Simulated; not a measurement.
# Li3Ga2Sb3 and its competing phases

The calculation used DFT PBE, scalar-relativistic, plane waves, PAW. Settings: cutoff 420 eV, Γ-centred meshes spaced at most about 0.3 Å⁻¹, and about 0.25 Å⁻¹ or finer for metals (2π included), Gaussian smearing. No spin polarisation.

Energies over the elements count from the elements' standard structures at the same level, with no fitted energy shifts.

All energies are static (0 K, no zero-point motion). Spin–orbit coupling, which can matter for Sb, is left out.

The competitors are the elements and 14 reference phases of this chemical system (from databases or known types, among them Ga3Sb, GaSb, GaSb3, Li2Ga, Li2Ga7, Li2Sb, Li3Ga, Li3Ga2), relaxed at the same level; other known phases may be missing.

The candidate was reached from: random cell.

Space group P4mm (No. 99). a = 5.115 Å, b = 5.115 Å, c = 8.116 Å, α = 90.00°, β = 90.00°, γ = 90.00°
```csv
atom,site,symmetry,x,y,z
Li,2c,2mm.,0.0000,0.5000,0.6379
Li,1a,4mm,0.0000,0.0000,0.1122
Ga,2c,2mm.,0.0000,0.5000,0.3078
Sb,1a,4mm,0.0000,0.0000,0.4564
Sb,2c,2mm.,0.0000,0.5000,0.9745
```

The lowest competing mixture at this composition:

```tsv
phase	space group	source	share of atoms	ΔE_f (eV/atom)
GaSb	F-43m (No. 216)	COD	0.5000	-0.166
Li3Sb	Fm-3m (No. 225)	COD	0.5000	-0.644
```

Q: What are the hull's energy here, the candidate's formation energy and its margin?

A: The hull lies at -0.405 eV/atom, the weighted sum of the last column. The candidate has -0.060 eV/atom, which is 0.35 eV/atom above it (0.34 eV/atom from unrounded values). The candidate matches no cell in the subsets of the Crystallography Open Database and the Materials Project at hand. The margin is far too high for a likely synthesis.
